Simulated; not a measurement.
In the unnamed program at the LDA level (PAW), Tc in the dhcp (α-La type) structure (P6_3/mmc) relaxes to a = 2.709 Å, c = 8.670 Å. Tc on 2a has 12 nearest neighbours from 2.67 Å (cuboctahedral); Tc on 2c has 12 nearest neighbours from 2.67 Å (anticuboctahedral).

Electronic character: metallic (no gap).

The workflow started from a Materials Project entry (that database holds measured and hypothetical structures alike). Its sites differ from those of the usual phase in this space group: another stacking or structure type. The LDA relaxation kept the symmetry of its start; whether a distortion lowers the energy is not shown. The run is not spin-polarised. Axis ratios of metals converge slowly with the k-mesh, so a and c are less sure than the volume. Scalar-relativistic: spin–orbit coupling is off unless named, which matters more the heavier the elements.

Potentials: the later of the program's two PAW sets.
